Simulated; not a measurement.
# Na₂B₅ and its competing phases

Level of theory: DFT PBE, scalar-relativistic, plane waves, PAW. Settings: cutoff 420 eV, Γ-centred meshes spaced at most about 0.3 Å⁻¹, and about 0.25 Å⁻¹ or finer for metals (2π included), Gaussian smearing. No spin polarisation.

Energies over the elements count from the elements' standard structures at the same level, with no fitted energy shifts.

These are static total energies at zero pressure.

The competitors are the elements and 3 reference phases of this chemical system (from databases or known types: Na2B29, Na3B20, NaB15), relaxed at the same level; other known phases may be missing.

The candidate was reached from: random cell.

```cif
data_structure
_symmetry_space_group_name_H-M 'P4mm'
_symmetry_Int_Tables_number 99
_cell_length_a 4.0625
_cell_length_b 4.0625
_cell_length_c 5.1404
_cell_angle_alpha 90.000
_cell_angle_beta 90.000
_cell_angle_gamma 90.000
_cell_volume 84.84
loop_
_atom_site_label
_atom_site_type_symbol
_atom_site_symmetry_multiplicity
_atom_site_Wyckoff_symbol
_atom_site_fract_x
_atom_site_fract_y
_atom_site_fract_z
_atom_site_occupancy
Na1 Na 2 c 0.50000 0.00000 0.57683 1
B1 B 1 a 0.00000 0.00000 0.21144 1
B2 B 4 f 0.20055 0.50000 0.06691 1
```

The lowest competing mixture at this composition:

```tsv
phase	space group	source	share of atoms	ΔE_f (eV/atom)
Na	-	element	0.1786	-0.0014
Na3B20	Cmmm (No. 65)	Materials Project	0.8214	-0.060
```

The lowest database cell of Na (-0.0014) lies slightly below the reference, hence the non-zero entry.

Q: What are the hull's energy here, the candidate's formation energy and its margin?

A: The hull lies at -0.050 eV/atom, the weighted sum of the last column. The candidate has 0.850 eV/atom, which is 0.90 eV/atom above it. The candidate matches no cell in the subsets of the Crystallography Open Database and the Materials Project at hand. The margin is far too high for a likely synthesis. It holds B–B nets (shortest 1.63 Å).
